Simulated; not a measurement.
A relaxed structure of Zr. Computed with PBE (plane waves to 420 eV, PAW, scalar-relativistic).

```cif
data_Zr2
_chemical_formula_sum 'Zr2'
_space_group_name_H-M_alt 'P 1'
_space_group_IT_number 1
_cell_length_a 3.23188
_cell_length_b 3.23188
_cell_length_c 5.17310
_cell_angle_alpha 90.000
_cell_angle_beta 90.000
_cell_angle_gamma 120.000
loop_
_space_group_symop_operation_xyz
  'x, y, z'
loop_
_atom_site_label
_atom_site_type_symbol
_atom_site_fract_x
_atom_site_fract_y
_atom_site_fract_z
_atom_site_occupancy
Zr1 Zr 0.33333 0.66667 0.25000 1
Zr2 Zr 0.66667 0.33333 0.75000 1
```

Problem. Determine the symmetry and give the standard cell with its independent sites.

Solution. Space group P6₃/mmc (No. 194); a = b = 3.2319 Å, c = 5.1731 Å, α = β = 90.00°, γ = 120.00°

```json
[
 {"atom": "Zr", "site": "2c", "symmetry": "-6m2", "x": "0.3333", "y": "0.6667", "z": "0.2500"}
]
```

This is the hcp (Mg type).

Problem. Give the shortest distances between elements (the closest pairs, up to four, under 3.6 Å).

Solution. Zr–Zr 3.19 Å.

```json
{
  "volume_per_atom": "23.40 Å³",
  "band_gap": "no gap (metallic)",
  "Density of states at the Fermi level": "about 0.97 states/eV/atom (0.05 eV Fermi–Dirac broadening, 17×17×9 k-mesh)"
}
```

No spin polarisation in the result.

The run could not lose the symmetry of its start.

It was reached from a disturbed copy of a P4₂/mnm (No. 136) cell, against which it lies -0.04 eV/atom.
